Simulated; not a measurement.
C:
```yaml
crystal:
  lattice:
    - [1.25342, 0.72367, 10.31658]
    - [-1.25342, 0.72367, 10.31658]
    - [0.00000, -1.44733, 10.31658]
  atoms:
    - { symbol: C, position: [0.57468, 0.57468, 0.57468] }
    - { symbol: C, position: [0.42532, 0.42532, 0.42532] }
    - { symbol: C, position: [0.84163, 0.84163, 0.84163] }
    - { symbol: C, position: [0.15837, 0.15837, 0.15837] }
    - { symbol: C, position: [0.10869, 0.10869, 0.10869] }
    - { symbol: C, position: [0.89131, 0.89131, 0.89131] }
    - { symbol: C, position: [0.02482, 0.02482, 0.02482] }
    - { symbol: C, position: [0.97518, 0.97518, 0.97518] }
    - { symbol: C, position: [0.37486, 0.37486, 0.37486] }
    - { symbol: C, position: [0.62514, 0.62514, 0.62514] }
```

Relaxed with PBEsol.

Problem. Give the optical modes at the zone centre with their infrared activity from DFPT, PBEsol in a plane-wave PAW code.

Solution. Transverse frequencies, without the LO–TO term; a row sums one degenerate level.

| ω (cm⁻¹) | degeneracy | IR ((D/Å)²/amu) | activity | symmetry |
|---|---|---|---|---|
| 333 | 2 | 0.00 | IR-inactive | Eu |
| 344 | 2 | 0.00 | IR-inactive | Eg |
| 511 | 2 | 0.00 | IR-inactive | Eg |
| 517 | 2 | 0.00 | IR-inactive | Eu |
| 576 | 1 | 0.00 | IR-inactive | A1g |
| 582 | 1 | 0.00 | IR-inactive | A2u |
| 984 | 1 | 0.00 | IR-inactive | A2u |
| 985 | 1 | 0.00 | IR-inactive | A1g |
| 1215 | 2 | 0.01 | IR-inactive | Eu |
| 1220 | 2 | 0.00 | IR-inactive | Eg |
| 1266 | 1 | 0.00 | IR-inactive | A1g |
| 1267 | 2 | 0.00 | IR-inactive | Eg |
| 1268 | 1 | 0.00 | IR-inactive | A2u |
| 1271 | 2 | 0.00 | IR-inactive | Eu |
| 1298 | 1 | 0.00 | IR-inactive | A2u |
| 1299 | 1 | 0.00 | IR-inactive | A1g |
| 1308 | 2 | 0.00 | IR-inactive | Eg |
| 1318 | 1 | 0.00 | IR-inactive | A1g |

Space group R-3m. The workflow started from a Materials Project entry (that database holds measured and hypothetical structures alike); the Crystallography Open Database files this formula in space group No. 166, but the cells were not matched. It is not the phase usual at ambient conditions (space group No. 194, 227). The PBEsol relaxation kept the symmetry of its start; of distortions, only those at the zone centre were tested.

Potentials: the later of the program's two PAW sets.
